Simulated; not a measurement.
# Phonons of CsCl-type RaSe

The computed numbers are results of r²SCAN, scalar-relativistic (no spin polarisation) in a plane-wave PAW code at 600 eV, Gaussian smearing of 0.05 eV. The datasets are the program's generated set soft_2.

```cif
data_structure
_symmetry_space_group_name_H-M 'P 1'
_symmetry_Int_Tables_number 1
_cell_length_a 4.0839
_cell_length_b 4.0839
_cell_length_c 4.0839
_cell_angle_alpha 90.000
_cell_angle_beta 90.000
_cell_angle_gamma 90.000
_cell_volume 68.11
loop_
_atom_site_label
_atom_site_type_symbol
_atom_site_fract_x
_atom_site_fract_y
_atom_site_fract_z
_atom_site_occupancy
Ra1 Ra 0.00000 0.00000 0.00000 1
Se1 Se 0.50000 0.50000 0.50000 1
```

This is a trial structure: the heavier alkaline earths' oxides and chalcogenides take the rock-salt structure.

Force constants come from finite displacements in a 2×2×2 supercell (the unit cell's 6×6×6 k-mesh, folded to it); the long-range dipole term is included. Masses typed (u): Ra 226.0. Points in reciprocal vectors of this cell: Γ = (0.000, 0.000, 0.000), X = (0.000, 0.500, 0.000), M = (0.500, 0.500, 0.000), R = (0.500, 0.500, 0.500).

Frequencies at the named points (cm⁻¹, imaginary ones negative):
```tsv
point	ω (cm⁻¹)
Γ	0 0 0 75 75 152
X	27 27 79 79 98 142
M	9 55 68 68 114 114
R	67 67 67 120 120 120
```

(1) Is the structure dynamically stable along this path, and where does the spectrum end?

(2) What does the harmonic approximation give for the vibrational free energy, entropy and heat capacity?

Answers:

(1) Yes: no branch is imaginary beyond numerical noise. The highest frequency is 152 cm⁻¹, at Γ. Points that don't fit the supercell are interpolated. The lowest branch at M is only 9 cm⁻¹, so the structure is close to an instability there.

(2) Zero-point energy 14.3 meV/atom.
```csv
T (K),F_vib (meV/atom),S (J/K per mole of atoms),C_V (J/K per mole of atoms)
100,1.3,26.6,22.2
200,-35.6,42.8,24.2
300,-85.4,52.8,24.6
400,-144.0,59.9,24.8
500,-209.0,65.4,24.8
600,-279.2,69.9,24.9
700,-353.7,73.7,24.9
800,-431.8,77.1,24.9
900,-513.3,80.0,24.9
1000,-597.6,82.6,24.9
```

The highest mode, 152 cm⁻¹, is worth 220 K. At 300 K the heat capacity has reached 99 % of the classical limit 3R = 24.9 J/K per mole of atoms, since all modes lie under k_BT.

Run time: 3.3 min on 4 threads of Arm Neoverse V2, with other jobs on the host, peak memory 6.1 GiB.

 Spin–orbit coupling, which matters for such heavy elements, is left out.
